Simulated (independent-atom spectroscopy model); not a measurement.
# X-ray reflectivity of InP / Al₂O₃

Model calculation of the specular X-ray reflectivity by Parratt recursion with Névot-Croce roughness and Henke factors; no beam divergence or background; θ is the grazing angle of incidence, not 2θ. Photon energy 8047.8 eV; layers from the top.

| layer | density (g/cm³) | thickness (nm) | roughness of its top (nm) |
| --- | --- | --- | --- |
| InP | 4.45 | 4.62 | 0.72 |
| Al₂O₃ | 3.95 | substrate | 0.63 |

(θ (°), log₁₀ R): (0.100, -0.02), (0.150, -0.04), (0.200, -0.06), (0.250, -0.09), (0.300, -0.65), (0.350, -1.26), (0.400, -1.62), (0.450, -1.89), (0.500, -2.11), (0.550, -2.30), (0.600, -2.48), (0.650, -2.65), (0.700, -2.81), (0.750, -2.97), (0.800, -3.13), (0.850, -3.29), (0.900, -3.45), (0.950, -3.61), (1.000, -3.77), (1.050, -3.93), (1.100, -4.09), (1.150, -4.24), (1.200, -4.37), (1.250, -4.50), (1.300, -4.62), (1.350, -4.72), (1.400, -4.83), (1.450, -4.93), (1.500, -5.03), (1.550, -5.13), (1.600, -5.24), (1.650, -5.36), (1.700, -5.49), (1.750, -5.62), (1.800, -5.77), (1.850, -5.92), (1.900, -6.08), (1.950, -6.25), (2.000, -6.42), (2.050, -6.59)

The reflectivity stays below one half from 0.3° on. Away from its ends the grid shows no minima deeper than 0.02 in log₁₀ R, and log₁₀ R is -6.6 at 2.05°.
